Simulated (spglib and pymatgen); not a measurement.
A powder of BaO2 is tetragonal.

Simulated powder pattern, Fe Kα, λ = 1.93735 Å (kinematic, ideal powder, no thermal factors, no anomalous dispersion; the 18 strongest lines at most, above 1 %, up to 2θ = 90°):

```csv
2θ (°),I/Imax (%)
32.62,48
33.58,100
41.82,71
54.02,48
58.82,41
60.63,23
68.35,3.5
70.57,22
71.12,27
83.44,9.0
89.54,28
```

Question: Index the lines and give the lattice centring and cell parameters.

Answer: Centring I, a = b = 3.8380 Å, c = 6.8982 Å, α = β = γ = 90.00°. Lines: 32.62° (002), 33.58° (101), 41.82° (110), 54.02° (112), 58.82° (103), 60.63° (200), 68.35° (004), 70.57° (202), 71.12° (211), 83.44° (114), 89.54° (213). The structure behind the pattern has space group I4/mmm (No. 139); the lines alone need not fix it.

Coordinates from mp-1105 of the Materials Project (computed, not measured). By spglib and pymatgen, symprec 0.01 Å.
